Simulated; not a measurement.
A starting guess for Cs:

```xyz
1
Lattice="-3.0250 3.0250 3.0250 3.0250 -3.0250 3.0250 3.0250 3.0250 -3.0250" Properties=species:S:1:pos:R:3 pbc="T T T"
Cs     0.0000     0.0000     0.0000
```

Task: What pressure does the unnamed program at the PBE level (PAW) find here?

Result: 0.1 GPa.

Task: Cell and atoms are relaxed under the start's symmetry. What changes?

Result: The volume grows by 5.4 % and the energy changes by -2 meV/atom; space group Im-3m. Structure at the end of this first relaxation, on a coarse k-mesh:
```xyz
1
Lattice="-3.0788 3.0788 3.0788 3.0788 -3.0788 3.0788 3.0788 3.0788 -3.0788" Properties=species:S:1:pos:R:3 pbc="T T T"
Cs     0.0000     0.0000     0.0000
```

The PBE relaxation kept the symmetry of its start. Spin–orbit coupling is left out wherever it is not named.

Potentials: the later of the program's two PAW sets.
